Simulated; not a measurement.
V (bcc (W type)), relaxed and computed with several functionals (plane waves, PAW). Much of their spread follows the volume that each gives.

```
functional  V (Å³/atom)  B₀ by P(V) fit (GPa)
----------  -----------  --------------------
r²SCAN+D4         13.20                   194
PBE               13.45                     ?
LDA               12.52                   210
PBE+D3(BJ)        12.84                   198
```

Question: Fit a straight line to ln B₀ against ln V and predict the withheld value.

Answer: Least squares on the 3 shown rows: ln B₀ = -1.49 × ln V + (9.106), with a scatter of 1 %. For PBE this gives 187. The run itself gave 182. PBE's volume lies beyond those of the three fitted rows, so the line is extrapolated, and with so few points its uncertainty there is larger than the scatter: a miss of this size doesn't show that PBE departs from the trend.

Began spin-polarised and lost the moments: V, bcc (W type) with r²SCAN+D4; V, bcc (W type) with PBE; V, bcc (W type) with LDA; V, bcc (W type) with PBE+D3(BJ). All cells were relaxed under the symmetry of their starts (and spin orders); stability against distortions was not tested throughout.

Potentials: the earlier of the program's two PAW sets. The files were generated under PBE; for other functionals the program regenerates the frozen cores, and for LDA and PBEsol the local potential too.

The program is a plane-wave DFT code.
